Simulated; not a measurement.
InP in space group P6_3mc (No. 186; In on 2b, P on 2b, In on 2a, P on 2a) under volume change, DFT-r²SCAN with PAW potentials, shape and atoms relaxed at each volume.

```csv
V (Å³/atom),E − E(relaxed) (meV/atom),P (GPa),gap on the k-mesh (eV)
23.437,52.8,7.95,1.61
24.210,22.1,4.85,1.43
24.983,[?],[?],[?]
25.755,0.0,0.00,1.07
26.528,[?],[?],[?]
27.301,17.7,-3.48,0.72
28.073,37.8,-4.82,0.56
```

Task: Fill in the missing entries.

Result: 
- 26.528, E − E(relaxed) (meV/atom): 4.7
- 26.528, P (GPa): -1.89
- 26.528, gap on the k-mesh (eV): 0.89
- 24.983, E − E(relaxed) (meV/atom): 5.2
- 24.983, P (GPa): 2.23
- 24.983, gap on the k-mesh (eV): 1.25

Task: What does a third-order Birch–Murnaghan fit give for V₀, B₀ and B′?

Result: V₀ = 25.76 Å³/atom, B₀ = 68.1 GPa, B′ = 4.5.

Task: How does the gap respond to pressure near equilibrium?

Result: dE_g/d ln V ≈ -5.9 eV, so dE_g/dP = −(dE_g/d ln V)/B₀ ≈ 86 meV/GPa (for the gap sampled on this mesh).

The start of the workflow was typed in or built on a structure type; the Crystallography Open Database copy checked does not list it. It is not the phase usual at ambient conditions (space group No. 216). Symmetry was held in the r²SCAN relaxation; whether a distortion lowers the energy is not shown. Spin–orbit coupling is left out wherever it is not named.

Potentials: the later of the program's two PAW sets.
